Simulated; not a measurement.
**MoS2 with phosphorus replacing Mo: gradients before and after relaxing the atoms**

Start: a supercell of MoS2 (space group P6_3/mmc) built from a structure deposited in the COD, with all atoms left at the host's positions.

Space group P-6m2 (No. 187); a = 6.3380, c = 12.3240 Å, γ = 120.00°.

```csv
site,Wyckoff,site symmetry,x,y,z
P,1a,-6m2,0.0000,0.0000,0.0000
Mo2,3j,mm2,0.0000,0.5000,0.0000
Mo5,3k,mm2,0.1667,0.8333,0.5000
Mo8,1f,-6m2,0.6667,0.3333,0.5000
S9,2g,3m.,0.0000,0.0000,0.3730
S10,6n,.m.,0.0000,0.5000,0.3730
S13,6n,.m.,0.1667,0.8333,0.8730
S16,2i,3m.,0.6667,0.3333,0.8730
```

One atom of each set is listed.

Method: Kohn–Sham DFT, PBE, plane waves and PAW, scalar-relativistic, 420 eV cutoff, Γ-centred 4×4×2 k-points, Fermi–Dirac smearing 0.01 eV, cell charge +1.

The largest force at the start is 0.80 eV/Å. Relaxing the ions at fixed cell moves them by 0.064 Å at most (atom 13, S) and 0.033 Å rms. End positions:

P (0.0000, 0.0000, 0.0000)
Mo2 (0.0007, 0.5003, 0.0000)
Mo5 (0.1667, 0.8333, 0.5000)
Mo8 (0.6667, 0.3333, 0.5000)
S9 (0.0000, 0.0000, 0.3740)
S10 (0.0000, 0.5000, 0.3737)
S13 (0.1641, 0.8359, 0.8777)
S16 (0.6667, 0.3333, 0.8736)

```json
{"site": "P", "moved (Å)": "0.000", "first shell before": "6 S at 2.41 Å", "first shell after": "6 S at 2.35 Å", "V_zz before (10²¹ V/m²)": "-1.39", "η before": "0.00"}
{"site": "Mo2", "moved (Å)": "0.004", "first shell before": "6 S at 2.41 Å", "first shell after": "6 S at 2.38–2.41 Å", "V_zz before (10²¹ V/m²)": "-10.73", "η before": "0.20"}
{"site": "Mo5", "moved (Å)": "0.000", "first shell before": "6 S at 2.41 Å", "first shell after": "6 S at 2.40 Å", "V_zz before (10²¹ V/m²)": "-6.63", "η before": "0.01"}
{"site": "Mo8", "moved (Å)": "0.000", "first shell before": "6 S at 2.41 Å", "first shell after": "6 S at 2.40 Å", "V_zz before (10²¹ V/m²)": "-6.44", "η before": "0.00"}
{"site": "S9", "moved (Å)": "0.012", "first shell before": "3 Mo at 2.41 Å", "first shell after": "3 Mo at 2.40 Å", "V_zz before (10²¹ V/m²)": "-4.79", "η before": "0.00"}
{"site": "S10", "moved (Å)": "0.008", "first shell before": "3 Mo at 2.41 Å", "first shell after": "3 Mo at 2.40 Å", "V_zz before (10²¹ V/m²)": "-4.58", "η before": "0.01"}
{"site": "S13", "moved (Å)": "0.064", "first shell before": "2 Mo at 2.41 Å, 1 P at 2.41 Å", "first shell after": "1 P at 2.35 Å, 2 Mo at 2.38 Å", "V_zz before (10²¹ V/m²)": "4.86", "η before": "0.94"}
{"site": "S16", "moved (Å)": "0.008", "first shell before": "3 Mo at 2.41 Å", "first shell after": "3 Mo at 2.41 Å", "V_zz before (10²¹ V/m²)": "-6.09", "η before": "0.00"}
```

Task: How do the gradients change?

Result: 

```csv
site,V_zz after,η after,change of V_zz
P,-1.67,0.00,-0.28
Mo2,-10.91,0.41,-0.18
Mo5,-6.74,0.01,-0.11
Mo8,-6.68,0.00,-0.24
S9,-4.94,0.00,-0.15
S10,-4.79,0.01,-0.21
S13,5.55,0.97,+0.69
S16,-6.15,0.00,-0.06
```

The largest change of V_zz is on S13, from 4.86 to 5.55. The whole tensor moves most on Mo2, by 1.23 along its most changed direction. In per cent, |V_zz| changes by +2 to +4 on Mo, +1 to +14 on S (all sites that start above 2). Where |V_zz| stays above 0.1, η moves most on Mo2, from 0.20 to 0.41.

The run isn't spin-polarised, and a state with spin may lie lower. The defect repeats with the cell of 24 atoms, so it feels its images: sites between two images don't show the values beside a lone defect, and zeros or small values of η there can come from the images' arrangement. Mo and S carry a gradient in the pure host already, so the values there aren't the defect's effect alone. A uniform background compensates the cell's charge. The defect cell has no gap above 0.1 eV on its mesh, so the values can hang on the smearing and the k-mesh. Without spin–orbit coupling (the program notes it for Mo) the gradients can shift by some per cent, and by up to a factor of two, as the program warns.
Before: The neighbours have not yet relaxed around the defect (largest force 0.80 eV/Å), so a real crystal will differ.
After: The relaxation keeps the site symmetry -6m2 of the start, so the impurity can't leave its site; a distortion that would localise the partly filled state isn't explored.

Time and hardware: of two timed runs behind this (inputs of 24 atoms), the shorter took 73 s of wall time and the longer 3.7 min, on one thread of Arm Neoverse V1. Launch command: `dft run input.yaml --threads 1 --pin off --max-ram 3072MiB --backend cpu --events-out ev --progress --plain --runs-dir out`. The machines were shared with other jobs. The program was a development build.
